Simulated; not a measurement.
TaTi3Ge8 and its competing phases

Theory: DFT PBE, scalar-relativistic, plane waves, PAW. Settings: cutoff 420 eV, Γ-centred meshes spaced at most about 0.3 Å⁻¹, and about 0.25 Å⁻¹ or finer for metals (2π included), Gaussian smearing. No spin polarisation.

Formation energies are uncorrected and refer to the elements' standard structures at the same level.

These are static total energies at zero pressure. The k mesh leaves some 4 meV/atom of noise in the energy of each metallic cell. These runs have no spin–orbit coupling, which can matter for Ta.

The competitors are the elements and 11 reference phases of this chemical system (from databases or known types, among them Ta3Ge, Ta5Ge3, TaGe2, TaTi, TaTi3, Ti3Ge, Ti5Ge3, Ti5Ge4), relaxed at the same level; other known phases may be missing.

The candidate was reached from: Ti/Ta ordered on a cell of TiGe2.

Space group C222 (No. 21). a = 5.070 Å, b = 8.668 Å, c = 8.850 Å, α = 90.00°, β = 90.00°, γ = 90.00°
```csv
atom,site,symmetry,x,y,z
Ti,4k,..2,0.2500,0.2500,0.7493
Ti,2b,222,0.5000,0.0000,0.0000
Ta,2d,222,0.0000,0.0000,0.5000
Ge,8l,1,0.7467,0.9157,0.2477
Ge,4h,.2.,0.5000,0.8326,0.5000
Ge,4g,.2.,0.5000,0.3321,0.0000
```

The lowest competing mixture at this composition:

| phase | space group | source | share of atoms | ΔE_f (eV/atom) |
| --- | --- | --- | --- | --- |
| TaGe2 | P6_222 (No. 180) | COD | 0.2500 | -0.223 |
| TiGe2 | Fddd (No. 70) | COD | 0.7500 | -0.424 |

Task: What are the hull's energy here, the candidate's formation energy and its margin?

Result: The hull lies at -0.374 eV/atom, the weighted sum of the last column. The candidate has -0.375 eV/atom, which is level with it within the noise. The candidate matches no cell in the subsets of the Crystallography Open Database and the Materials Project at hand.
